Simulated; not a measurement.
Relaxing antiCdI2-structured Ac₂Te

Method: PBEsol, scalar-relativistic; no spin polarisation; PAW, 600 eV, 8×8×4 k-mesh, Gaussian smearing of 0.05 eV. The datasets are the program's generated set soft_2.

The structure was built from a prototype; whether the compound forms in it isn't claimed.

Starting cell:

```
Ac Te
1.0
     4.60361    0.00000    0.00000
    -2.30180    3.98684    0.00000
     0.00000    0.00000    7.42658
Ac Te
2 1
Direct
  0.33333 0.66667 0.25200
  0.66667 0.33333 0.74800
  0.00000 0.00000 0.00000
```

The first steps of the search for zero pressure:

| run | level | k-mesh | kind | V (Å³/atom) | P (GPa) | gap on the mesh (eV) |
| --- | --- | --- | --- | --- | --- | --- |
| 1 | PBEsol | 6×6×4 | fixed cell | 45.44 | -1.0 | metal |

(1) At which volume does PBEsol reach zero pressure?

Answer:

(1) 40.83 Å³/atom, about 10.1 % under the start.

The steps that followed:

| run | level | k-mesh | kind | V (Å³/atom) | P (GPa) | E − E(final) (meV/atom) | gap on the mesh (eV) |
| --- | --- | --- | --- | --- | --- | --- | --- |
| 2 | PBEsol | 6×6×4 | shape and atoms relaxed, volume fixed | 45.44 | -3.0 | – | metal |
| 3 | PBEsol | 6×6×4 | shape and atoms relaxed, volume fixed | 44.52 | -2.5 | – | metal |
| 4 | PBEsol | 6×6×4 | shape and atoms relaxed, volume fixed | 42.29 | -1.2 | – | metal |
| 5 | PBEsol | 6×6×4 | shape and atoms relaxed, volume fixed | 40.67 | 0.0 | – | metal |
| 6 | PBEsol | 8×8×4 | shape and atoms relaxed, volume fixed | 40.67 | 0.2 | 0.1 | metal |
| 7 | PBEsol | 8×8×4 | shape and atoms relaxed, volume fixed | 40.83 | 0.0 | 0.0 | metal |

The cell is relaxed to zero pressure at this level.

The final structure (symmetry read at 0.01 Å). The structure is trigonal, space group P-3m1 (No. 164). Conventional cell: a = 4.287 Å, b = 4.287 Å, c = 7.698 Å, α = 90.00°, β = 90.00°, γ = 120.00°. Ac (site symmetry 3m) is surrounded by 3 Te at 3.32 Å. Te (site symmetry -3m) has 6 Ac at 3.32 Å as nearest neighbours. (Shells end 15 % past the nearest neighbour.)

| atom | site | symmetry | x | y | z |
| --- | --- | --- | --- | --- | --- |
| Ac | 2d | 3m. | 0.3333 | 0.6667 | 0.2872 |
| Te | 1a | -3m. | 0.0000 | 0.0000 | 0.0000 |

- At the final geometry the gap, band path included, is zero (metallic).
- The equation of state gives B0 = 35 GPa and B0′ = 2.7.
- Against the elements' standard states, run alike and uncorrected, the formation energy is -0.83 eV/atom.
- The runs in the table took roughly 5 core-minutes.

**What lies behind the numbers.**

A formal count (Ac³⁺, Te²⁻) leaves 4 electrons a formula unit beyond the anions' closed shells. They go into the bands above the anion p states, which fits the metal found.

The equation of state has an unusual shape (B0′ outside 2.8 to 7.5), so B0 is less sure. For elements this heavy, spin–orbit coupling would shift levels and gaps; it isn't included here.
